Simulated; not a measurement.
FeS:
```xyz
4
Lattice="3.5627 0.0000 0.0000 0.0000 3.5627 0.0000 0.0000 0.0000 5.2498" Properties=species:S:1:pos:R:3 pbc="T T T"
Fe     1.7813     1.7813     0.0000
Fe     0.0000     0.0000     0.0000
S      1.7813     0.0000     1.2019
S      0.0000     1.7813     4.0479
```

Relaxed with r²SCAN. Special points in fractions of this cell's reciprocal vectors: Γ (0.000, 0.000, 0.000); X (0.000, 0.500, 0.000); M (0.500, 0.500, 0.000); Z (0.000, 0.000, 0.500); R (0.000, 0.500, 0.500); A (0.500, 0.500, 0.500).

Problem. List the band energies nearest the Fermi level at these points for DFT-r²SCAN with PAW potentials.

Solution. In eV from the Fermi level; about four levels below and three above (degenerate sets whole), none deeper than 8.9 eV; points with the same levels are listed once.

```
k                    below                above
-  -----------------------  -------------------
Γ  -3.47 -0.84 -0.45 -0.16       0.33 0.33 1.01
X  -1.57 -1.57 -0.87 -0.87  1.30 1.30 1.95 1.95
M  -0.47 -0.47 -0.40 -0.40  1.17 1.17 5.84 5.84
Z  -3.47 -0.77 -0.25 -0.16       0.42 0.42 1.01
R  -1.46 -1.46 -1.05 -1.05  1.86 1.86 2.04 2.04
A  -0.81 -0.81 -0.40 -0.40  1.28 1.28 7.11 7.11
```

Space group P4/nmm. The first step of the workflow began from a Materials Project structure, measured or hypothetical; the Crystallography Open Database files this formula in space group No. 129, but the cells were not matched. Its standing as an ambient phase is unchecked. The cell was relaxed with r²SCAN under the symmetry of its start; its stability against distortions is not shown here. The run is not spin-polarised. A crystal of weakly bound layers computed without a dispersion correction: the cell and the soft elastic constants depend strongly on that.

Potentials: the later of the program's two PAW sets.
